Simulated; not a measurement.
The relaxed structure here is a generated cell of Co: the first start was made by placing the elements on the sites of a structure type, and the end was not matched to a known phase here, so it may be hypothetical. Known forms of Co include space group No. 194.

One stationary structure of Co. Space group P6/mmm (No. 191). Calculation: PBEsol (plane waves to 420 eV, PAW, scalar-relativistic).

```cif
data_Co3
_chemical_formula_sum 'Co3'
_space_group_name_H-M_alt 'P6/mmm'
_space_group_IT_number 191
_space_group_name_Hall '-P 6 2'
_cell_length_a 3.90210
_cell_length_b 3.90210
_cell_length_c 2.40259
_cell_angle_alpha 90.000
_cell_angle_beta 90.000
_cell_angle_gamma 120.000
loop_
_atom_site_label
_atom_site_type_symbol
_atom_site_symmetry_multiplicity
_atom_site_Wyckoff_symbol
_atom_site_fract_x
_atom_site_fract_y
_atom_site_fract_z
_atom_site_occupancy
Co1 Co 1 a 0.00000 0.00000 0.00000 1
Co2 Co 2 d 0.33333 0.66667 0.50000 1
```

* **Volume per atom**: 10.56 Å³
* **Band gap**: no gap (metallic)
* **Density of states at the Fermi level**: about 0.71 states/eV/atom (0.05 eV Fermi–Dirac broadening, 14×14×19 k-mesh)
* **Magnetic moment**: net 1.62 μB/atom, ferromagnetic
* **Shortest distances**: Co–Co 2.25 Å
* **k-mesh**: 14×14×19

Spin state reached: ferromagnetic (net 1.62 μB/atom), from parallel starting moments; other spin orders were not run from this start.

The run could not lose the symmetry of its start; a randomly shaken copy of 6 atoms returns to this structure.

All atoms sit on sites fixed by symmetry, so only the cell could relax.
